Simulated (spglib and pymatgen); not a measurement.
**LaCuSeO in P4/nmm**

Space group P4/nmm, origin choice 1 (No. 129); a = b = 4.0695 Å, c = 8.8245 Å, α = β = γ = 90.00°

```json
[
 {"atom": "La", "site": "2c", "symmetry": "4mm", "x": "0.5000", "y": "0.0000", "z": "0.1400"},
 {"atom": "Cu", "site": "2b", "symmetry": "-4m2", "x": "0.5000", "y": "0.5000", "z": "0.5000"},
 {"atom": "Se", "site": "2c", "symmetry": "4mm", "x": "0.0000", "y": "0.5000", "z": "0.3308"},
 {"atom": "O", "site": "2a", "symmetry": "-4m2", "x": "0.0000", "y": "0.0000", "z": "0.0000"}
]
```

The cell is strained by -3 % along [100]; perpendicular directions and fractional coordinates are kept.

### Question
Which space group has the crystal after this change?

### Answer
Orthorhombic, point group mmm (order 8, from 16), Pearson symbol oP8. Geometry alone; nothing is said of energy. Sites in one of the equivalent settings:

Space group Pmmn, origin choice 1 (No. 59); a = 3.9474 Å, b = 4.0695 Å, c = 8.8245 Å, α = β = γ = 90.00°

```json
[
 {"atom": "La", "site": "2b", "symmetry": "mm2", "x": "0.5000", "y": "0.0000", "z": "0.1400"},
 {"atom": "Cu", "site": "2a", "symmetry": "mm2", "x": "0.5000", "y": "0.5000", "z": "0.5000"},
 {"atom": "Se", "site": "2b", "symmetry": "mm2", "x": "0.0000", "y": "0.5000", "z": "0.3308"},
 {"atom": "O", "site": "2a", "symmetry": "mm2", "x": "0.0000", "y": "0.0000", "z": "0.0000"}
]
```

Coordinates from mp-552488 of the Materials Project (computed, not measured). Worked out with spglib and pymatgen to 0.01 Å.
